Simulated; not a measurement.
ZnAgF3: a vibration from a frozen displacement

All numbers below come from DFT PBEsol, scalar-relativistic, plane waves, PAW. The runs took a 420 eV cutoff, a Γ-centred 8×8×8 mesh and Gaussian smearing (0.05 eV). No spin polarisation. Energies are free energies at this smearing, counted from the undisturbed cell; pressure is positive in compression.

Zero of the scan (as given, not relaxed at this level; it stands at 8.3 GPa, and it needn't be the usual structure):

```
Zn Ag F
1.0
     3.89000    0.00000    0.00000
     0.00000    3.89000    0.00000
     0.00000    0.00000    3.89000
Zn Ag F
1 1 3
Cartesian
  1.9450 1.9450 1.9450
  0.0000 0.0000 0.0000
  1.9450 1.9450 0.0000
  0.0000 1.9450 1.9450
  1.9450 0.0000 1.9450
```

Every Zn atom is moved by x along the Cartesian unit vector (0.000, 1.000, 0.000); the cell and all other atoms stay fixed. The cell's volume is 58.86 Å³; the moved atoms weigh 65.380 u together and the others 164.863 u. Some rows repeat others by symmetry and weren't run.

```
  x (Å)  ΔE (meV/cell) total force on the moved atoms along the move (eV/Å) pressure (GPa)
-0.3000         751.24                                                6.3283         14.5759
-0.2625         539.98                                                4.9814         12.9480
-0.2250         374.72                                                3.8677         11.6130
-0.1875         247.50                                                2.9461         10.5394
-0.1500         151.83                                                2.1790          9.6998
-0.1125          82.57                                                1.5323          9.0716
-0.0750          35.81                                                0.9737          8.6363
-0.0375           8.82                                                0.4727          8.3805
 0.0000           0.00                                                0.0000          8.2961
 0.0375           8.82                                               -0.4727          8.3805
 0.0750          35.81                                               -0.9737          8.6363
 0.1125          82.57                                               -1.5323          9.0716
 0.1500         151.83                                               -2.1790          9.6998
 0.1875         247.50                                               -2.9461         10.5394
 0.2250         374.72                                               -3.8677         11.6130
 0.2625         539.98                                               -4.9814         12.9480
 0.3000         751.24                                               -6.3283         14.5759
```

Task: What frequency belongs to this motion?

Result: The force constant is k = −dF/dx = 12.605 eV/Å², from the parabola through x = -0.0375, 0 and 0.0375. In every cell the moved atoms swing against the rest, so the mass is μ = m₁m₂/(m₁ + m₂) = 46.815 u, and ν̃ = 521.5 cm⁻¹ × √(|k|/μ) = 271 cm⁻¹, at this cell's pressure of 8.3 GPa. The pattern needn't be a normal mode: ν̃² is then a weighted mean of the squared nonzero frequencies at the zone centre of this cell, taken without macroscopic field, so it lies between the lowest and the highest of them.

Task: How far does the harmonic law reach?

Result: At x = -0.300 Å, kx²/2 = 567.24 meV against the computed 751.24 meV (+32.4 %): the well stiffens in this direction at large amplitude.

Task: The pressure changes with x². What does that say about the frequency under compression?

Result: With E = k(V)x²/2, k ∝ V^(−2γ) and x scaling with the cell as V^(1/3), P − P0 = −∂E/∂V = (2γ − 2/3) ΔE/V. At x = 0.0750 Å, V(P − P0) = 58.86 × 0.34021 / 160.2 eV = 124.99 meV and ΔE = 35.81 meV, so γ = 1/3 + V(P − P0)/(2ΔE) = 2.08. This is the Grüneisen parameter of the motion under uniform scaling of the cell: shrinking the cell evenly by 1 % in volume raises the frequency by about 2.08 %.

Many cubic perovskites lower their energy by tilts or polar distortions; a scan of this one displacement doesn't rule them out.

Timing: 9 of the runs behind this (PBEsol single point; inputs of 5 atoms) needed 3.7 to 19 s of wall time each (median 14 s), on one thread of Arm Neoverse V1 or Arm Neoverse V2. Launch command: `dft run input.yaml --threads 1 --pin off --max-ram 2560MiB --backend cpu --events-out ev --progress --plain --runs-dir out`. The hosts were shared, so the times are rough. The program was a development build.
